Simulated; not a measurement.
CdSiN2 in space group R-3m (No. 166; Cd on 3a, Si on 3b, N on 6c) at seven volumes, PBEsol in a plane-wave PAW code, shape and atoms relaxed at each. One row is withheld.

```tsv
V (Å³/atom)	P (GPa)	gap on the k-mesh (eV)
9.018	25.70	2.10
9.316	15.63	1.82
9.613	7.15	1.55
9.910	0.01	1.29
10.207	-5.97	1.03
10.505	?	?
10.802	-15.11	0.55
```

Fit the shown pressures and predict the withheld one.

Third-order Birch–Murnaghan: P = (3/2)B₀(x^(7/2) − x^(5/2))[1 + (3/4)(B′ − 4)(x − 1)] with x = (V₀/V)^(2/3). Least squares on the six rows gives V₀ = 9.911 Å³/atom, B₀ = 216.5 GPa, B′ = 4.85. At V = 10.505, x = 0.9619 and P = -10.95 GPa. The run itself gave -10.97 GPa.

Do the same for the gap.

A parabola in y = ln(V/V₀) gives E_g = 1.29 + (-8.6)y + (0)y² eV; at y = 0.0582 that is 0.79 eV. The run gave 0.79 eV.

The start of the workflow was typed in or built on a structure type; neither database checked (COD, Materials Project) lists it. Its standing as an ambient phase is unchecked. The cell was relaxed with PBEsol under the symmetry of its start; its stability against distortions is not shown here. Scalar-relativistic: spin–orbit coupling is off unless named, which matters more the heavier the elements.

Potentials: the earlier of the program's two PAW sets. The files were generated under PBE; for other functionals the program regenerates the frozen cores, and for LDA and PBEsol the local potential too.
